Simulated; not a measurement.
Unnamed-code input:

Unnamed-code input:
```yaml
crystal:
  lattice:
    - [3.6797579558, 0.0, 0.0]
    - [-1.8398789779, 3.1867638695, 0.0]
    - [0.0, 0.0, 11.7579231463]
  atoms:
    - { symbol: La, position: [0.0, 0.0, 0.0] }
    - { symbol: La, position: [0.0, 0.0, 0.5] }
    - { symbol: La, position: [0.3333333333, 0.6666666667, 0.25] }
    - { symbol: La, position: [0.6666666667, 0.3333333333, 0.75] }
kpoints:
  mp_grid: { grid: [13, 13, 4] }
basis: { xc_grid: 2 }
hamiltonian:
  xc: pbe
  dispersion: d3bj
  pseudopotentials: { paw: { folder: ./paw }, kind: paw }
scf:
  occupations: { method: gaussian, width: 0.1 }
relax:
  f_tol: 0.01
  max_steps: 60
  cell: { stress_tol: 0.008 }
output: { eigenvalues: true }
```

Output (shortened):

```
Relaxation: its limit of steps is 60 (relax.max_steps)
Pseudopotentials: kind: paw
Pseudopotential: La, paw, valence charge 11
Functional definition: PBE
Crystal: 4 atoms, lattice volume = 137.880 Å³
Basis set: ecut = 420 eV, 2727 PW (Γ), exchange–correlation on 50×50×160 points (8 copies of the dense FFT grid, shifted against one another)
Bands: 27, of which v1, the nominal top of the filled ones, is band 22 counted from 1 (21 counted from 0)
Symmetry: 24 space group operations
Space group: P63/mmc (ITA 194), of the structure as read, at distance tolerance 5.2e-5 Å
k-points: 63 of 676
Initial density: superposition of atomic densities (chi_scale 0.1, normalization cell)
Initial wavefunctions: pseudopotential atomic-orbital guess
Eigensolver: davidson
Functional: x = pbe(κ = 0.804, μ = 0.2195149727645171), c = pbe(β = 0.06672455060314922)
all-band conjugate gradients solve this SCF's bands
SCF 1 converged in 7 iterations: F = -25002.941635 eV  dr2 = 7.06e-8
relax step   1: F+E_penalty+E_count = -25002.94163501 eV  Δ(F+E_penalty+E_count) = +0.000e0 eV  max|allowed force component| = 2.313e-18 eV/Å  Δτ_max = 0.0000 Å  P = -0.149 GPa  Ω = 137.880 Å³  (7 SCF iters, dr2 threshold 1.00e-7 eV, accepted)
density extrapolation: transplant  |δρ|_rms = 1.576e-2 e/Å³  SAD shift = 2.388e-3 e/Å³
Crystal: 4 atoms, lattice volume = 137.311 Å³
Basis set: ecut = 420 eV, 2679 PW (Γ), exchange–correlation on 50×50×160 points (8 copies of the dense FFT grid, shifted against one another)
Initial density: handed on by an earlier stage of this run
Initial wavefunctions: those handed on with the density
SCF 2 converged in 4 iterations: F = -25002.942801 eV  dr2 = 4.47e-8
relax step   2: F+E_penalty+E_count = -25002.94280056 eV  Δ(F+E_penalty+E_count) = -1.166e-3 eV  max|allowed force component| = 2.313e-17 eV/Å  Δτ_max = 0.0000 Å  P = -0.051 GPa  Ω = 137.311 Å³  energy of the carried Pulay correction = +2.252e-5 eV  (4 SCF …
density extrapolation: transplant  |δρ|_rms = 1.583e-2 e/Å³  SAD shift = 1.218e-3 e/Å³
Crystal: 4 atoms, lattice volume = 137.017 Å³
Basis set: ecut = 420 eV, 2667 PW (Γ), exchange–correlation on 50×50×160 points (8 copies of the dense FFT grid, shifted against one another)
SCF 3 converged in 4 iterations: F = -25002.942952 eV  dr2 = 1.27e-8
relax step   3: F+E_penalty+E_count = -25002.94295234 eV  Δ(F+E_penalty+E_count) = -1.518e-4 eV  max|allowed force component| = 3.874e-17 eV/Å  Δτ_max = 0.0000 Å  P = +0.002 GPa  Ω = 137.017 Å³  energy of the carried Pulay correction = +3.419e-5 eV  (4 SCF …
Crystal: 4 atoms, lattice volume = 137.017 Å³
Initial wavefunctions: pseudopotential atomic-orbital guess (no wavefunctions were taken with the density)
SCF 4 converged in 8 iterations: F = -25002.942919 eV  dr2 = 1.58e-13
relax step   4: F+E_penalty+E_count = -25002.94291901 eV  Δ(F+E_penalty+E_count) = +3.333e-5 eV  max|allowed force component| = 4.395e-17 eV/Å  Δτ_max = 0.0000 Å  P = +0.002 GPa  Ω = 137.017 Å³  stress off target by 2.84e-3 GPa  SCF on the basis re-selected …
SCF converged after 8 iterations
Free energy (F): -25002.942919 eV
Harris-Foulkes:  -25002.942919 eV  (|F-HF|=3.64e-12)
Internal energy: -25002.910240 eV  (E = F + TS)
E sigma→0 (E₀):  -25002.926579 eV
Entropy (-TS):   -0.032679 eV (-8.170 meV/atom)
Fermi energy:    12.071513 eV
--- Per-component energies (eV) ---
  E_band       = -133.167021
  E_kinetic    = 751.618154
  E_local      = -1167.167872  (includes V_loc(G=0)·N_el)
  E_nonlocal   = 347.843104
  E_hartree    = 403.340353
  E_xc         = -573.419991
  E_vxc        = -582.979822  (∫ρ·V_xc dr)
  E_paw        = -21664.394495  (= ΣΔE_a)
  E_vpaw       = -289.161282  (= ΣTr[D̂ρ^β])
  E_aug_tail   = -0.000003  (compensation charges beyond the density's cutoff)
  E_ewald      = -3098.946991
  E_disp       = -1.782499  (pairwise vdW)
  E_smearing   = -0.032679  (= −TS)
  E_closure    = 0.000000  (closes the sum)
  Σ components = -25002.942919   (vs F -25002.942919, Δ=0.00e0)
--- Forces (eV/Å), atoms counted from 1 ---
  atom   1  La     0.00000000     0.00000000     0.00000000
  atom   2  La     0.00000000     0.00000000     0.00000000
  atom   3  La     0.00000000     0.00000000     0.00000000
  atom   4  La     0.00000000     0.00000000     0.00000000
  max |Σ_I F_I| component: 2.31e-18 eV/Å
--- Stress (GPa, compression-positive) ---
        0.002839       0.000000       0.000000
        0.000000       0.002839       0.000000
        0.000000       0.000000      -0.000719
  P = ⅓ Tr σ = 0.0017 GPa (0.017 kbar)
  The stress holds the Pulay correction. Without it, at fixed plane waves, as pw.x and ABINIT print it: P = -0.0046 GPa
  The stress includes an estimate of the error left by incomplete SCF convergence (largest component  0.0000 GPa; it does not cover the PAW one-centre terms).
--- Band table (eV; the first three rows and the last of 63) ---
  k-point 0: bands = ["-20.7335", "-20.5994", "-20.5906", "-20.4502", "-5.2793", "-4.4558", "-4.4469", "-3.7582", "-3.7582", "-3.6434", "-3.6434", "-3.6394", "-3.6394", "-3.5206", "-3.5206", "-3.4907", "8.9046", "10.1913", "10.2563", "10.2690", "12.6033", …
  k-point 1: bands = ["-20.7232", "-20.6489", "-20.5402", "-20.4614", "-5.2196", "-4.7806", "-4.1032", "-3.7495", "-3.7495", "-3.6866", "-3.6866", "-3.5956", "-3.5956", "-3.5703", "-3.5300", "-3.5300", "9.0404", "9.8904", "10.2241", "10.3664", "12.6068", …
  k-point 2: bands = ["-20.6936", "-20.6936", "-20.4932", "-20.4932", "-5.0471", "-5.0471", "-3.7903", "-3.7903", "-3.7244", "-3.7244", "-3.7244", "-3.7244", "-3.5564", "-3.5564", "-3.5564", "-3.5564", "9.4099", "9.4099", "10.3049", "10.3049", "12.8079", …
  k-point 62: bands = ["-20.4135", "-20.4135", "-20.3918", "-20.3918", "-4.8937", "-4.8937", "-4.8126", "-4.8126", "-4.5499", "-4.5499", "-4.4403", "-4.4403", "-3.9949", "-3.9949", "-3.8941", "-3.8941", "10.7920", "10.7920", "11.6329", "11.6329", "12.0162", …
  band table: 27 of 27 bands, residual norms ≤ 1.0e-3 eV
--- Relaxed structure (3 steps of the walk, 3 accepted, 1 SCFs on fresh bases) ---
  F+E_penalty+E_count = -25002.94291901 eV   max|allowed force component| = 4.395e-17 eV/Å   (the final SCF, on the basis selected at the relaxed cell)
to start a new deck from the relaxed geometry:
  cell:  # Å, volume = 137.0168 Å³
    - [3.662295675361985, 0.0, 0.0]
    - [-1.8311478376809924, 3.1716410910333663, 0.0]
    - [0.0, 0.0, 11.79604004956756]
  atoms:
    - { symbol: La, position: [0.0, 0.0, 0.0] }
    - { symbol: La, position: [0.0, 0.0, 0.5] }
    - { symbol: La, position: [0.33333333333333326, 0.6666666666666666, 0.25] }
    - { symbol: La, position: [0.6666666666666667, 0.33333333333333326, 0.7499999999999999] }
```

Cost: around 90 core-seconds (rough) on shared cores.

Space group P6_3/mmc (dhcp (α-La type)). The cell was relaxed with PBE+D3(BJ) under the symmetry of its start. The pairwise dispersion correction was not fitted to metals. Scalar-relativistic: spin–orbit coupling is off unless named, which matters more the heavier the elements.

Potentials: the earlier of the program's two PAW sets.

The unnamed code is a plane-wave DFT program.
